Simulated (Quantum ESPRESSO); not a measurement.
# Quadrupole interaction in CdHClO (changed cell)

```yaml
crystal:
  lattice:
    - [3.73494, 0.00000, 0.00000]
    - [-1.86747, 3.23455, 0.00000]
    - [0.00000, 0.00000, 10.41954]
  atoms:
    - { symbol: Cd, position: [0.66667, 0.33333, 0.49219] }
    - { symbol: Cd, position: [0.33333, 0.66667, 0.99219] }
    - { symbol: H, position: [0.00000, 0.00000, 0.31458] }
    - { symbol: H, position: [0.00000, 0.00000, 0.81458] }
    - { symbol: Cl, position: [0.66667, 0.33333, 0.15574] }
    - { symbol: Cl, position: [0.33333, 0.66667, 0.65574] }
    - { symbol: O, position: [0.00000, 0.00000, 0.41324] }
    - { symbol: O, position: [0.00000, 0.00000, 0.91324] }
```
The cell was made here from a computed Materials Project entry: H3 and its equivalents moved by 0.04 Å along (0.00, 0.00, -1.00), space group kept. The parent is CdHClO in P6₃mc; whether this form has been observed was not checked. Stability against distortions was not tested.

Convention: |Vzz| is the largest principal value, η_Q = (Vxx − Vyy)/Vzz, |C_Q| = |eQVzz/h|. Cores are frozen. Against all-electron runs on small test molecules, this scheme's |Vzz| missed by −3 to +1 % on H, −3 to −9 % on Cl, −2 to +6 % on O. Cd had no test against all-electron runs.

Quadrupole moments taken as inputs (sizes, barn, from the tables of PySCF and pymatgen): ²H 0.00286, ³⁵Cl 0.0817, ¹⁷O 0.0256.

Task: What do the calculations give at each independent site (field gradients by the PAW reconstruction of the field gradient on a scalar-relativistic PBE ground state (a modified build of Quantum ESPRESSO, JTH datasets), 30 Ha, k-mesh 7×7×3 through Γ)?

Result: 
| site | site symmetry | Vzz (10²¹ V/m²) | η_Q | ∣C_Q∣ (MHz) |
|---|---|---|---|---|
| Cd (atoms 1, 2) | 3m | 6.12 | 0.00 | – |
| H (atoms 3, 4) | 3m | 2.77 | 0.00 | 0.19 (²H) |
| Cl (atoms 5, 6) | 3m | 1.96 | 0.00 | 3.87 (³⁵Cl) |
| O (atoms 7, 8) | 3m | 9.87 | 0.00 | 6.11 (¹⁷O) |
